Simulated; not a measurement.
Q: Monolayer Mo (buckled honeycomb, P-3m1 in the vacuum cell, 2 atoms) is relaxed with PBE in a plane-wave PAW code. What in-plane lattice and thickness result?

A: a = 3.106 Å; 1.61 Å between the outermost nuclei.

Electronic character: metallic. Work function: 3.96 eV. Gap with spin–orbit coupling: none. Highest zone-centre frequency: 323 cm^-1.

The layer was typed in or built on a layer type; whether it exists free-standing was not checked. The cell was relaxed with PBE under the symmetry of its start; whether a distortion lowers the energy is not shown. The workflow began spin-polarised and lost its moments. As this level gives no gap, phonon frequencies hold no LO–TO term and depend on the k-mesh and smearing (Fermi–Dirac, 0.1 eV here). Spin–orbit coupling is left out wherever it is not named.

Potentials: the later of the program's two PAW sets.
